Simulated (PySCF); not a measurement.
**What different calculations give for H4N+ (SMILES [NH4+])**

```csv
quantity,value,level,conditions
highest occupied level,-24.33 eV,"CAM-B3LYP/def2-TZVPD, PySCF",[1]
highest occupied level,-27.19 eV,"HF/def2-TZVPD, PySCF",[1]
highest occupied level,-24.36 eV,"M06-2X/def2-TZVPD, PySCF",[2]
highest occupied level,-24.38 eV,"M06-2X/def2-TZVPD, PySCF",[1]
highest occupied level,-21.01 eV,"PBE/def2-TZVPD, PySCF",[2]
highest occupied level,-21.02 eV,"PBE/def2-TZVPD, PySCF",[1]
highest occupied level,-21.43 eV,"r2SCAN/def2-TZVPD, PySCF",[2]
mean static polarisability,9.12 bohr³,"CAM-B3LYP/def2-TZVPD, PySCF",[1]
mean static polarisability,8.85 bohr³,"HF/def2-TZVPD, PySCF",[1]
mean static polarisability,9.12 bohr³,"M06-2X/def2-TZVPD, PySCF",[1]
mean static polarisability,9.15 bohr³,"M06-2X/def2-TZVPD, PySCF",[2]
mean static polarisability,9.24 bohr³,"PBE/def2-TZVPD, PySCF",[2]
mean static polarisability,9.21 bohr³,"PBE/def2-TZVPD, PySCF",[1]
mean static polarisability,9.10 bohr³,"r2SCAN/def2-TZVPD, PySCF",[2]
mean static polarisability,9.04 bohr³,"ωB97X/def2-TZVPD, PySCF",[1]
orbital gap,18.95 eV,"CAM-B3LYP/def2-TZVPD, PySCF",[1]
orbital gap,23.44 eV,"HF/def2-TZVPD, PySCF",[1]
orbital gap,18.77 eV,"M06-2X/def2-TZVPD, PySCF",[1]
orbital gap,18.75 eV,"M06-2X/def2-TZVPD, PySCF",[2]
orbital gap,14.14 eV,"PBE/def2-TZVPD, PySCF",[2]
orbital gap,14.16 eV,"PBE/def2-TZVPD, PySCF",[1]
orbital gap,15.58 eV,"r2SCAN/def2-TZVPD, PySCF",[2]
```

[1] gas phase, geometry r2SCAN-D4/def2-TZVPD. [2] gas phase, geometry B3LYP-D3(BJ)/def2-TZVPD.

Levels differ between rows, so values are not all on one footing.
